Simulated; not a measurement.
## Computed properties of MgCl$_{2}$

MgCl2:
```yaml
crystal:
  lattice:
    - [3.67485, 0.00000, 0.00000]
    - [-1.83743, 3.18252, 0.00000]
    - [0.00000, 0.00000, 6.79975]
  atoms:
    - { symbol: Mg, position: [0.00000, 0.00000, 0.00000] }
    - { symbol: Cl, position: [0.33333, 0.66667, 0.20187] }
    - { symbol: Cl, position: [0.66667, 0.33333, 0.79813] }
```

Space group P-3m1 (No. 164), CdI2 type; conventional cell a = b = 3.6749 Å, c = 6.7997 Å, α = β = 90.00°, γ = 120.00°.

Method: DFT-PBE with PAW potentials. The cell and atoms are relaxed at this level. Other levels are named where they apply.

Cell and energy:

Volume per atom: 26.51 Å³
Density: 1.99 g/cm³
Formation energy from the elements (no fitted shifts): -1.87 eV/atom

Electronic structure:

- Band gap: 5.66 eV (indirect)
- Valence-band maximum: on the K–Γ line, 75 % of the way from K
- Conduction-band minimum: at Γ
- Smallest direct gap on the standard path: 5.70 eV
- Electron effective mass: 0.38, 0.38, 0.55 mₑ (principal values)
- Hole effective mass: 1.5, 4.1, 29 mₑ (principal values)

The first step of the workflow began from a Materials Project structure, measured or hypothetical; the Crystallography Open Database files this formula in space group No. 164, but the cells were not matched. Whether it is the stable phase at ambient conditions was not checked. The PBE relaxation kept the symmetry of its start; whether a distortion lowers the energy is not shown. The volume lies over 15 % above that of the usual cell of this phase: another minimum, or an error of the functional. A crystal of weakly bound layers computed without a dispersion correction: the cell and the soft elastic constants depend strongly on that. The references are the lowest solids computed at this level, not always the standard phases (solids in place of the gases).

Potentials: the later of the program's two PAW sets.
